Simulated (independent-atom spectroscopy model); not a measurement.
**X-ray fluorescence of ThCoSi₃**

Material: ThCoSi₃, density 7.639 g/cm³ (from a DFT-relaxed cell). Calculated with the Sherman equation for a thick sample under monochromatic light: primary fluorescence only, ideal detector. Only a fixed set of main lines is modelled (Kα, Kβ; from Sc Lℓ, Lη, Lα, Lβ1-4,6,15, Lγ1-3; from Gd Mα and Mβ, which are rough), and Siegbahn partners within 80 eV are merged at their weighted mean. Lines under 1 keV or 0.3 % are left out.

Conditions: 30 keV photons, incidence 60°, take-off 40° from the surface.

```
energy (keV)  assignment  relative intensity  depth (μm)
       2.996    Th Mα1,2                 2.3         1.1
       3.147       Th Mβ                 1.8         1.2
       6.925    Co Kα1,2                 3.6         2.7
       7.649    Co Kβ1,3                0.61         3.4
      11.118       Th Lℓ                 4.7         6.6
      12.809      Th Lα2                10.7         8.9
      12.968      Th Lα1                96.5         9.2
      14.511       Th Lη                 2.3          11
      14.970      Th Lβ6                 2.2          12
      15.619   Th Lβ2,15                31.5          13
      15.641      Th Lβ4                 9.6          13
      16.202      Th Lβ1               100.0          14
      16.426      Th Lβ3                 5.7         8.5
      18.980      Th Lγ1                18.3          12
      19.304      Th Lγ2                 2.3          12
      19.505      Th Lγ3                 2.5          12
```

The depth is the 1/e sampling depth of each line in this geometry.

No peak is listed for Si: its lines are not excited, lie outside the range or fall under the cut.
